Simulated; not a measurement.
**Computed properties of TaTe**

TaTe:
```xyz
2
Lattice="3.4046 0.0000 0.0000 0.0000 3.4046 0.0000 0.0000 0.0000 3.4046" Properties=species:S:1:pos:R:3 pbc="T T T"
Ta     0.0000     0.0000     0.0000
Te     1.7023     1.7023     1.7023
```

Space group Pm-3m (No. 221), CsCl type; conventional cell a = 3.4046 Å, b = 3.4046 Å, c = 3.4046 Å, α = 90.00°, β = 90.00°, γ = 90.00°.

Method: r²SCAN (plane waves, PAW). Structure relaxed to zero pressure with the same functional. Other levels are named where they apply.

### Cell and energy

```json
{
  "volume_per_atom": "19.73 Å³",
  "density": "12.98 g/cm³",
  "Formation energy from the elements (no fitted shifts)": "0.22 eV/atom"
}
```

### Electronic structure

```json
{
 "electronic_character": "metallic (no gap)",
 "Density of states at the Fermi level": "1.1 states/eV per atom (mean over ±0.08 eV)",
 "Gap with spin–orbit coupling": "none (metallic)"
}
```

### Mechanics

```json
{
 "Bulk modulus (Birch–Murnaghan fit)": "153 GPa",
 "Pressure derivative B′": "4.7",
 "Elastic constants (relaxed ions, GPa)": "C11 = 264, C12 = 98.6, C44 = 102",
 "mechanical_stability": "stable (all eigenvalues of C positive)",
 "hill_bulk_and_shear_moduli": "154 and 93.8 GPa",
 "Young's modulus": "234 GPa",
 "Poisson's ratio": "0.25",
 "debye_temperature_from_the_elastic_constants": "329 K"
}
```

### Charges

```json
{
 "bader_charges": "Ta +0.89, Te -0.89 e"
}
```

The start of the workflow was typed in or built on a structure type; neither database checked (COD, Materials Project) lists it. Whether it is the stable phase at ambient conditions was not checked. The cell was relaxed with r²SCAN under the symmetry of its start; whether a distortion lowers the energy is not shown. No spin polarisation was allowed. Its formation energy is positive at this level, so the cell may be metastable or incomplete. With an odd number of electrons in the cell and no spin polarisation, the count alone makes it a metal. As this level gives no gap, shear constants depend on the k-mesh and smearing (Fermi–Dirac, 0.1 eV here). On the denser mesh and wider smearing of the elastic run this cell carries a stress of 0.3 GPa. The references are the lowest solids computed at this level, not always the standard phases. Spin–orbit coupling is left out wherever it is not named.

Potentials: the earlier of the program's two PAW sets. The files were generated under PBE; for other functionals the program regenerates the frozen cores, and for LDA and PBEsol the local potential too.
